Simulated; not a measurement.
In plane-wave PAW PBE, CaC$_{2}$ in the MoSi2 or CaC2 type structure (I4/mmm) relaxes to a = 3.890 Å, c = 6.391 Å. Against the elements it lies at 0.013 eV/atom, with no fitted shifts.

The Kohn–Sham gap is 1.36 eV (indirect). The valence maximum lies on the Γ–M line, 83 % of the way from Γ and the conduction minimum at X (2 equivalent valleys). The electron mass is 0.33, 0.36, 1.5 mₑ (principal values).

The bulk modulus is 53.2 GPa.

The workflow started from a Materials Project entry (that database holds measured and hypothetical structures alike); the Crystallography Open Database copy checked does not list it. COD files the formula under space group No. 2. Whether it is the stable phase at ambient conditions was not checked. The cell was relaxed with PBE under the symmetry of its start; its stability against distortions is not shown here. The references are the lowest solids computed at this level, not always the standard phases.

Potentials: the later of the program's two PAW sets.
